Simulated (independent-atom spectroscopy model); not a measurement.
**X-ray reflectivity of V / Si**

Simulated: specular X-ray reflectivity by Parratt recursion with Névot-Croce roughness and Henke factors; no beam divergence or background; θ is the grazing angle of incidence, not 2θ. Photon energy 8047.8 eV; layers from the top.

```
layer  density (g/cm³)  thickness (nm)  roughness of its top (nm)
    V              6.1            3.54                       0.75
   Si             2.33       substrate                       0.49
```

```
θ (°)  log₁₀ R
  0.1    -0.03
 0.15    -0.05
  0.2    -0.08
 0.25    -0.49
  0.3    -0.77
 0.35    -0.98
  0.4    -1.15
 0.45    -1.32
  0.5    -1.48
 0.55    -1.63
  0.6    -1.79
 0.65    -1.94
  0.7    -2.10
 0.75    -2.27
  0.8    -2.44
 0.85    -2.63
  0.9    -2.82
 0.95    -3.03
    1    -3.26
 1.05    -3.52
  1.1    -3.81
 1.15    -4.16
  1.2    -4.61
 1.25    -5.30
  1.3    -7.53
 1.35    -5.64
  1.4    -5.13
 1.45    -4.89
  1.5    -4.77
 1.55    -4.71
  1.6    -4.69
 1.65    -4.69
  1.7    -4.73
 1.75    -4.78
  1.8    -4.84
 1.85    -4.93
  1.9    -5.02
 1.95    -5.13
    2    -5.25
 2.05    -5.38
  2.1    -5.53
 2.15    -5.68
  2.2    -5.84
 2.25    -6.00
  2.3    -6.16
 2.35    -6.32
  2.4    -6.46
 2.45    -6.57
  2.5    -6.66
 2.55    -6.73
  2.6    -6.79
 2.65    -6.84
  2.7    -6.88
 2.75    -6.93
  2.8    -6.99
 2.85    -7.05
  2.9    -7.12
 2.95    -7.20
    3    -7.28
 3.05    -7.37
```

The reflectivity stays below one half from 0.25° on. Away from its ends the grid shows 1 minimum deeper than 0.02 in log₁₀ R, and log₁₀ R is -7.4 at 3.05°.
